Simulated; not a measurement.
Response of CuPd to small distortions

```
CELL_PARAMETERS angstrom
2.98800 0.00000 0.00000
0.00000 2.98800 0.00000
0.00000 0.00000 2.98800
ATOMIC_POSITIONS crystal
Cu 0.00000 0.00000 0.00000
Pd 0.50000 0.50000 0.50000
```

Atoms are numbered in the order listed.

The cell is COD entry 9008813, as deposited and not checked against the literature; nothing was relaxed.

Spin polarisation is left out, and whether a magnetic state lies lower isn't shown here.

Level of theory: DFT, PBE, all-electron PAW with datasets made for the crystal, scalar-relativistic.


The unchanged cell is at 4.34 GPa.

In a metal, stresses and small energies carry noise from the k mesh.

x, y and z are the Cartesian axes of the cell as listed; fractional coordinates follow a strain, and an engineering shear is twice the off-diagonal strain component.

Problem. With this change (z strained by -3 % at fixed volume), what becomes of the energy and stress?

Solution. Energy change +2 meV/atom; stress change (xx, yy, zz, yz, xz, xy) -0.52, -0.52, 1.29, 0.00, 0.00, 0.00 GPa, compression positive.

Problem. With this change (z strained by +1 % at fixed volume), what becomes of the energy and stress?

Solution. Energy change under 1 meV/atom; stress change (xx, yy, zz, yz, xz, xy) 0.16, 0.16, -0.31, 0.00, 0.00, 0.00 GPa, compression positive.

Problem. With this change (atom 1 (Cu) moved by (0.0000, 0.0000, 0.0500) Å), what becomes of the energy and stress and forces?

Solution. Energy change +4 meV/atom; stress change (xx, yy, zz, yz, xz, xy) 0.26, 0.26, 0.04, 0.00, 0.00, 0.00 GPa, compression positive; change of the force on Cu1 (0.000, 0.000, -0.345) eV/Å.

Problem. What force constant does this one finite step give for Cu1 along its displacement (all its periodic images move with it)?

Solution. k = −ΔF·u/|u|² = 6.91 eV/Å², so the force pulls the atom back.

Cost: 4 timed runs behind this (inputs of 2 atoms) took 25 to 59 s of wall time each, on one thread of Arm Neoverse V1 (where recorded). Launch command of the longest: `dft run input.yaml --threads 1 --pin off --max-ram 2048MiB --backend cpu --events-out ev --progress --plain --runs-dir out`. Some hosts were shared, and the program was a development build.
